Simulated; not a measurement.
In LDA (plane waves, PAW), SnS in the orthorhombic phase (Cmcm; Sn on 4c, S on 4c) relaxes to a = 3.681 Å, b = 10.897 Å, c = 5.572 Å. Its formation energy from the elements is -0.36 eV/atom, with no fitted shifts.

The Kohn–Sham gap is 0.13 eV (indirect). The screened hybrid HSE06 puts the gap at 0.81 eV. Gap from LDA with spin–orbit coupling: none (metallic). The electron mass is 0.29, 0.35, 0.85 mₑ (principal values). The hole mass is 0.72, 1.3, 3.4 mₑ (principal values).

The bulk modulus is 17.7 GPa. Born charges are Sn +2.85, S -2.85 e. Bader charges are Sn +0.90, S -0.90 e.

The workflow started from a Materials Project entry (that database holds measured and hypothetical structures alike); the Crystallography Open Database files this formula in space group No. 63, but the cells were not matched. It is not the phase usual at ambient conditions (space group No. 62). The LDA relaxation kept the symmetry of its start; its stability against distortions is not shown here. A crystal of weakly bound layers computed without a dispersion correction: the cell and the soft elastic constants depend strongly on that. The references are the lowest solids computed at this level, not always the standard phases. Scalar-relativistic: spin–orbit coupling is off unless named, which matters more the heavier the elements.

Potentials: the later of the program's two PAW sets.
